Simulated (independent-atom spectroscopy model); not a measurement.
**Electron backscattering and penetration of Mn₂₀Mo₃C₆**

Material: Mn₂₀Mo₃C₆, density 8.299 g/cm³ (from a DFT-relaxed cell). Monte Carlo simulation with 6000 electron tracks, free-atom Dirac elastic cross sections and the Joy-Luo stopping power; no straggling, secondaries or channelling.

Input settings:

```yaml
task: "sem"
elements: ["Mn", "Mo", "C"]
counts: [20, 3, 6]
density: 8.299   # g/cm^3
beam_energy: [2, 3, 20]   # keV
tilt: 0   # deg
```

Beam tilt 0° from the normal.

| beam (keV) | backscatter coefficient | mean exit energy / beam energy | depth holding 99 % of tracks (nm) | median deposition depth (nm) | radius holding 90 % of exits (nm) |
| --- | --- | --- | --- | --- | --- |
| 2 | 0.29 | 0.68 | 29 | 9.0 | 14 |
| 3 | 0.29 | 0.67 | 52 | 17 | 28 |
| 20 | 0.28 | 0.68 | 1100 | 350 | 650 |

Run: 0.99 s of CPU time on 1 thread of Intel(R) Xeon(R) Processor @ 2.60GHz (shared host), peak memory 0.87 GiB.
